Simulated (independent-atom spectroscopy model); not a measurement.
# BaCeN₂: X-ray fluorescence

Material: BaCeN₂, density 6.823 g/cm³ (from a DFT-relaxed cell). Simulated primary fluorescence of a thick homogeneous sample (Sherman equation, xraylib cascade cross sections); no secondary enhancement or detector response. Only a fixed set of main lines is modelled (Kα, Kβ; from Sc Lℓ, Lη, Lα, Lβ1-4,6,15, Lγ1-3; from Gd Mα and Mβ, which are rough), and Siegbahn partners within 80 eV are merged at their weighted mean. Lines under 1 keV or 0.3 % are left out.

Input settings:

```yaml
task: "xrf"
elements: ["Ba", "Ce", "N"]
counts: [1, 1, 2]
density: 6.823   # g/cm^3
photon_energy: 15.0   # keV
incidence_angle: 90   # deg
take_off_angle: 30   # deg
```

Conditions: 15 keV photons, incidence 90°, take-off 30° from the surface.

```tsv
energy (keV)	assignment	relative intensity	depth (μm)
3.954	Ba Lℓ	1.8	1.6
4.289	Ce Lℓ	3.0	1.9
4.331	Ba Lη	0.94	2.0
4.465	Ba Lα1,2	62.8	2.1
4.730	Ce Lη	1.5	2.4
4.827	Ba Lβ1	43.5	2.5
4.838	Ce Lα1,2	100.0	2.5
4.897	Ba Lβ3,4	23.6	2.6
4.994	Ba Lβ6	0.70	2.7
5.157	Ba Lβ2,15	13.8	2.9
5.263	Ce Lβ1	40.2	1.8
5.276	Ce Lβ4	7.7	1.8
5.363	Ce Lβ3	12.1	1.8
5.434	Ce Lβ6	0.66	1.9
5.531	Ba Lγ1	5.5	2.0
5.613	Ce Lβ2,15	13.0	2.0
5.804	Ba Lγ2,3	2.7	1.3
6.054	Ce Lγ1	5.0	1.3
6.335	Ce Lγ2,3	3.3	1.3
```

The depth is the 1/e sampling depth of each line in this geometry.

**Question.** How do the shares of the listed intensity compare with the atomic fractions?

**Answer.** Ce: 54.5 % of the intensity, 25.0 % of the atoms; Ba: 45.5 % of the intensity, 25.0 % of the atoms. Excitation, fluorescence yield and absorption in the matrix differ from line to line. No peak is listed for N (not excited, outside the range or under the cut).
